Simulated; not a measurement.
According to r²SCAN in a plane-wave PAW code, Li in the hcp (Mg type) structure (P6_3/mmc) relaxes to a = 3.093 Å, c = 5.065 Å. Li has 12 nearest neighbours from 3.09 Å (anticuboctahedral).

Electronic character: metallic (no gap).

An equation-of-state fit gives a bulk modulus of 13.0 GPa. The relaxed-ion elastic constants in GPa are C11 = 20.5, C12 = 12.5, C13 = 6.0, C33 = 27.2, C44 = 4.8. The elastic constants imply a Debye temperature near 375 K. The highest mode at Γ lies at 39.9 meV.

The cell is a constructed one: a structure type filled with these elements; the Crystallography Open Database files this formula in space group No. 194, but the cells were not matched. It is not the phase usual at ambient conditions (space group No. 229). The r²SCAN relaxation kept the symmetry of its start; of distortions, only those at the zone centre were tested. As this level gives no gap, shear constants depend on the k-mesh and smearing (Fermi–Dirac, 0.1 eV here). Axis ratios of metals converge slowly with the k-mesh, so a and c are less sure than the volume.

Potentials: the later of the program's two PAW sets.
